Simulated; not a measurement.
The relaxed structure here is a generated cell of BAs: the first start was made by placing the elements on the sites of a structure type, and the end was not matched to a known phase here, so it may be hypothetical. Known forms of BAs include space group No. 216.

One stationary structure of BAs. Space group P4₂/mmc (No. 131). All values below come from r2SCAN (plane waves to 500 eV, PAW, scalar-relativistic).

```cif
data_As2B2
_chemical_formula_sum 'B2 As2'
_space_group_name_H-M_alt 'P 1'
_space_group_IT_number 1
_cell_length_a 3.16389
_cell_length_b 3.16389
_cell_length_c 5.69757
_cell_angle_alpha 90.000
_cell_angle_beta 90.000
_cell_angle_gamma 90.000
loop_
_space_group_symop_operation_xyz
  'x, y, z'
loop_
_atom_site_label
_atom_site_type_symbol
_atom_site_fract_x
_atom_site_fract_y
_atom_site_fract_z
_atom_site_occupancy
B1 B 0.00000 0.50000 0.00000 1
B2 B 0.50000 0.00000 0.50000 1
As1 As 0.00000 0.00000 0.25000 1
As2 As 0.00000 0.00000 0.75000 1
```

```json
{
 "volume_per_atom": "14.26 Å³",
 "band_gap": "zero (metallic)",
 "Density of states at the Fermi level": "about 0.30 states/eV/atom (0.05 eV Fermi–Dirac broadening, 15×15×8 k-mesh)",
 "shortest_distances": "As–B 2.13 Å; As–As 2.85 Å; B–B 3.16 Å",
 "k-mesh": "15×15×8"
}
```

Band energies at high-symmetry points (eV from the Fermi level; labels of this space group; no spin-orbit coupling), from −5 eV up to 2.6 eV:

```csv
point,energies
Γ,-2.90 -2.90 -1.66 2.04 2.05 2.05 2.07 2.07
X,-3.25 -1.88 1.16
M,-2.45 0.17 0.73 0.73
Z,-2.36 -2.36 -0.64 -0.64
R,-4.76 -3.50 -1.67 -0.59 1.99 2.32
A,-2.08 -2.08 -1.49 -1.49
```

No spin polarisation in the result.

The run could not lose the symmetry of its start, so the end can be a saddle point.

All atoms sit on sites fixed by symmetry, so only the cell could relax.
